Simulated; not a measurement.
## Property card for AlB$_{2}$

AlB2:
```
CELL_PARAMETERS angstrom
      2.99786     0.00000     0.00000
     -1.49893     2.59622     0.00000
      0.00000     0.00000     3.26382
ATOMIC_POSITIONS crystal
  Al 0.00000 0.00000 0.00000
  B  0.66667 0.33333 0.50000
  B  0.33333 0.66667 0.50000
```

Space group P6/mmm (No. 191); conventional cell a = 2.9979 Å, b = 2.9979 Å, c = 3.2638 Å, α = 90.00°, β = 90.00°, γ = 120.00°.

Method: plane-wave PAW PBEsol. The cell and atoms are relaxed at this level. Other levels are named where they apply.

Cell and energy:

```yaml
volume_per_atom: 8.47 Å³
density: 3.18 g/cm³
Formation energy from the elements (no fitted shifts): -0.068 eV/atom
```

Electronic structure:

```yaml
electronic_character: metallic (no gap)
Density of states at the Fermi level: 0.12 states/eV per atom (mean over ±0.08 eV)
```

Mechanics:

```yaml
Bulk modulus (Birch–Murnaghan fit): 183 GPa
Pressure derivative B′: 4.0
Elastic constants (relaxed ions, GPa): C11 = 572, C12 = 97.8, C13 = 6.3, C33 = 396, C44 = 45.3
mechanical_stability: stable (all eigenvalues of C positive)
hill_bulk_and_shear_moduli: 190 and 124 GPa
Young's modulus: 306 GPa
Poisson's ratio: 0.23
debye_temperature_from_the_elastic_constants: 1010 K
```

Phonons:

```yaml
highest_zone_centre_frequency: 982 cm^-1
zone_centre_stability: no imaginary mode at Γ
```

The PBEsol relaxation kept the symmetry of its start. As this level gives no gap, shear constants depend on the k-mesh and smearing (Fermi–Dirac, 0.1 eV here). As this level gives no gap, phonon frequencies hold no LO–TO term and depend on the k-mesh and smearing (Fermi–Dirac, 0.1 eV here). The references are the lowest solids computed at this level, not always the standard phases.

Potentials: the later of the program's two PAW sets.
